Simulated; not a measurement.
Given:

WI$_{2}$O$_{2}$:
```cif
data_I4O4W2
_chemical_formula_sum 'W2 I4 O4'
_space_group_name_H-M_alt 'I4/mmm'
_space_group_IT_number 139
_space_group_name_Hall '-I 4 2'
_cell_length_a 3.81961
_cell_length_b 3.81961
_cell_length_c 18.45400
_cell_angle_alpha 90.000
_cell_angle_beta 90.000
_cell_angle_gamma 90.000
loop_
_atom_site_label
_atom_site_type_symbol
_atom_site_symmetry_multiplicity
_atom_site_Wyckoff_symbol
_atom_site_fract_x
_atom_site_fract_y
_atom_site_fract_z
_atom_site_occupancy
W1 W 2 a 0.00000 0.00000 0.00000 1
I1 I 4 e 0.00000 0.00000 0.14764 1
O1 O 4 c 0.00000 0.50000 0.00000 1
```
(The calculation used a cell of 5 atoms; values per cell refer to that cell.)

This is the PBE-relaxed structure.

Task: All from plane-wave PAW PBE, unless another level is named. Give the electronic character.

Result: metallic (no gap).

Task: Next, the density of states at the Fermi level?

Result: 0.23 states/eV per atom (mean over ±0.08 eV).

Task: Next, the formation energy from the elements (no fitted shifts)?

Result: -1.24 eV/atom.

The workflow started from an entry of the Crystallography Open Database (COD); the relaxed space group is not among those it files for this formula. COD files the formula under space group No. 71, so this cell is another polymorph or a model. Whether it is the stable phase at ambient conditions was not checked. The PBE relaxation kept the symmetry of its start; whether a distortion lowers the energy is not shown. The run is not spin-polarised. No Hubbard U is applied. A crystal of weakly bound layers computed without a dispersion correction: the cell and the soft elastic constants depend strongly on that. The references are the lowest solids computed at this level, not always the standard phases (solids in place of the gases). Scalar-relativistic: spin–orbit coupling is off unless named, which matters more the heavier the elements.

Potentials: the later of the program's two PAW sets.
